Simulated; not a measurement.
# PaIrSi in the BaPtSb-type structure

Computed with an electronic-structure code (plane waves, PAW, 420 eV cutoff): PBEsol, scalar-relativistic, collinear spin, 8×8×10 k-mesh, Gaussian smearing of 0.05 eV; PAW files: the program's generated set soft_2.

```
Pa Ir Si
1.0
     4.27170    0.00000    0.00000
    -2.13585    3.69940    0.00000
     0.00000    0.00000    3.44514
Pa Ir Si
1 1 1
Direct
  0.00000 0.00000 0.00000
  0.66667 0.33333 0.50000
  0.33333 0.66667 0.50000
```

The start was a prototype's sites filled with these elements, not a measured cell.

Magnetic state: non-magnetic, site spin moments none.

The run above is the reference. The same cell was run again with other input settings; several of them aren't fit for production, so the rows show the settings' effect and aren't properties of the material.

| keys changed | outcome | ΔE (meV/atom) | P (GPa) | gap on the mesh (eV) | cell moment (μB) | largest force component (eV/Å) | SCF iterations | rough core-seconds | new warnings |
| --- | --- | --- | --- | --- | --- | --- | --- | --- | --- |
| none (reference) | converged | 0.0 | 0.1 | metal | 0.00 | 0.000 | – | – | – |
| hamiltonian.xc: "pbesol" → "lda" | converged | – | -2.9 | metal | 0.00 | 0.000 | 10 | 20 | – |
| scf.occupations.method: "gaussian" → "fermi_dirac"; scf.occupations.width: 0.05 → 0.025; scf.lower_state_search: "standard"; scf.initial_density.chi_scale: 0.3 | converged | 0.0 | 0.1 | metal | 0.00 | 0.000 | 10 | 21 | – |

ΔE is the energy with the smearing extrapolated to zero. It is left out where the change alters the Hamiltonian or the spin treatment. The varied runs start from atomic densities (corrected by the program's trained start where that serves), with the default search for lower states unless a row changes it.

**Question.** What happens with these changes: hamiltonian.hubbard: {"sites": [{"species": "Pa", "l": "f", "u_eff": 5.0}], "double_counting": "fll"}?

**Answer.** outcome converged, P (GPa) 3.5, gap on the mesh (eV) metal, cell moment (μB) 0.00, largest force component (eV/Å) 0.000, SCF iterations 12, rough core-seconds 30, new warnings filled band counts differ across k points.

1 further run (cut off, refused for memory, with changed atoms or starts, or in doubt) is left out.

Of the reference: Scalar-relativistic only: spin–orbit splittings of the heavy atoms' levels are missing. The run wasn't fully tested for a lower electronic state. The starting moments died out; a magnetic state reached from other starts isn't excluded.

Hardware for the timed runs behind this: 4 threads of Arm Neoverse V2. The hosts were shared, and the program was a development build.
